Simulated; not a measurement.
In plane-wave PAW r²SCAN, CaO in the CsCl type structure (Pm-3m) relaxes to a = 2.903 Å. Ca has 8 nearest neighbours from 2.51 Å (cubic); O has 8 nearest neighbours from 2.51 Å (cubic). Against the elements it lies at -2718 meV/atom, with no fitted shifts.

It is gapped at this level: 3.27 eV (indirect). The valence maximum lies at M and the conduction minimum at Γ. HSE06 on the same cell gives 4.48 eV. The hole mass is 0.33, 1.9, 1.9 mₑ (principal values).

The bulk modulus is 122 GPa. The relaxed-ion elastic constants in GPa are C11 = 392, C12 = -12.9, C44 = -5.3. Bader charges are Ca +1.51, O -1.51 e.

This is a known high-pressure phase of the composition, computed here at zero pressure and temperature. The r²SCAN relaxation kept the symmetry of its start. At this level the phase is mechanically unstable. The references are the lowest solids computed at this level, not always the standard phases (solids in place of the gases).

Potentials: the earlier of the program's two PAW sets. The files were generated under PBE; for other functionals the program regenerates the frozen cores, and for LDA and PBEsol the local potential too.
